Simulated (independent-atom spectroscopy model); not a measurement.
Calculated thin-foil intensities (RBEB ionisation, xraylib yields and rates) for an ideal detector. Only a fixed set of main lines is modelled (Kα, Kβ; from Sc Lℓ, Lη, Lα, Lβ1-4,6,15, Lγ1-3; from Gd Mα and Mβ, which are rough), and Siegbahn partners within 80 eV are merged at their weighted mean. Lines under 0.5 % are left out. Conditions: 80 keV beam, spectrum up to 20 keV.

Q: Every element of the compound shows at least one peak. Which elements are present, and in what ratio?

```
energy (keV)  relative intensity
       0.811                 6.2
       0.831                 1.5
       0.930               100.0
       0.949                25.7
       1.022                 5.0
       1.522                40.6
       1.570                10.5
       2.767                0.88
       3.133                23.6
       3.317                 9.1
       3.389                 2.3
       3.528                 2.4
       3.718                0.94
       6.545                0.90
       7.411                20.3
       8.041                77.9
       8.313                 1.6
       8.402                 8.3
       8.537                 2.1
       8.757                 3.5
       8.905                10.4
       9.780                 1.5
      10.121                0.92
```

In this model the signal per atom, relative to the largest, is 0.616 for the peak at 0.930, 1.00 for the peak at 1.522, 0.581 for the peak at 3.133.

A: YbCdCu₄. Assignments: 0.811 Cu Lℓ, 0.831 Cu Lη, 0.930 Cu Lα1,2, 0.949 Cu Lβ1, 1.022 Cu Lβ3,4, 1.522 Yb Mα1,2, 1.570 Yb Mβ, 2.767 Cd Lℓ, 3.133 Cd Lα1,2, 3.317 Cd Lβ1, 3.389 Cd Lβ3,4, 3.528 Cd Lβ2,15, 3.718 Cd Lγ1, 6.545 Yb Lℓ, 7.411 Yb Lα1,2, 8.041 Cu Kα1,2, 8.313 Yb Lβ4, 8.402 Yb Lβ1, 8.537 Yb Lβ3, 8.757 Yb Lβ2,15, 8.905 Cu Kβ1,3, 9.780 Yb Lγ1, 10.121 Yb Lγ2,3. Intensity over signal per atom gives Cu 100.0/0.616 ≈ 160, Yb 40.6/1.00 ≈ 41, Cd 23.6/0.581 ≈ 41, in the ratio 4 : 1 : 1.
